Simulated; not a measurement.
Formation energies in the C–Hf system, lowest calculated structure of each composition. Calculation: r2SCAN (plane waves to 500 eV, PAW, scalar-relativistic). Element references, the lowest calculated here: C (R-3m), Hf (P6₃/mmc).

| phase | x(Hf) | space group | E_f (eV/atom) | above hull (eV/atom) |
|---|---|---|---|---|
| C | 0.000 | R-3m | 0.00 | 0.00 |
| HfC2 | 0.333 | Cmce | -0.06 | 0.67 |
| HfC | 0.500 | Fm-3m | -1.08 | 0.00 |
| Hf | 1.000 | P6₃/mmc | 0.00 | 0.00 |

For HfC2 a lower structure may exist, so the energies are upper bounds and are not judged. On the hull: HfC.

Hull of the energies calculated here, no anion corrections, zero temperature, no zero-point energy; an uncalculated phase could lie lower. Values are rounded to 0.01 eV/atom. Not shown to be the ambient phase of their composition (a lower form may be missing, and a cell relaxed within its start's symmetry can be a saddle point): HfC2 (Cmce). Spin-orbit coupling is missing from these energies, which matters for elements this heavy. The compounds carry no spin polarisation.
